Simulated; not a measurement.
**What spin–orbit coupling does to the bands of ThS**

```
Th S
1.0
     0.00000    2.86133    2.86133
     2.86133    0.00000    2.86133
     2.86133    2.86133    0.00000
Th S
1 1
Direct
  0.50000 0.50000 0.50000
  0.00000 0.00000 0.00000
```

Atom numbers follow the list: Th1, S2.

Structure from Materials Project entry mp-503 (possibly hypothetical), not relaxed further.

Levels of theory: DFT, LDA, all-electron LAPW, scalar-relativistic; DFT, LDA, all-electron LAPW, Dirac equation with spin-orbit coupling.

Sampling and basis: a Γ-centred 10×10×10 k mesh, Fermi–Dirac smearing of 0.05 eV, basis error target 0.25 meV/atom, no spin polarisation.

Levels between -6 and 0 eV, each run counted from its own valence-band top where it has a gap, else its Fermi level. Scalar levels are listed once for both spins; with the coupling every spinor state is counted. Levels near the edges of the range can cross them.

**Question.** At Γ (0.000, 0.000, 0.000) the scalar-relativistic levels are -4.12 (×3), -0.57 (×3). What are they with spin–orbit coupling?

**Answer.** -4.34 (×2), -4.01 (×4), -0.68 (×4), -0.40 (×2).

**Question.** At X (0.500, 0.000, 0.500) the scalar-relativistic levels are -3.90 (×2), -3.85, -2.89. What are they with spin–orbit coupling?

**Answer.** -4.63 (×2), -3.61 (×2), -3.45 (×2), -2.90 (×2).

**Question.** At L (0.500, 0.500, 0.500) the scalar-relativistic levels are -5.65 (×2). What are they with spin–orbit coupling?

**Answer.** -5.66 (×2), -5.65 (×2).

Run times: of two timed runs behind this (inputs of 2 atoms), the shorter took 19 s of wall time and the longer 2.3 min, on one thread (processor not recorded). The program was a development build.
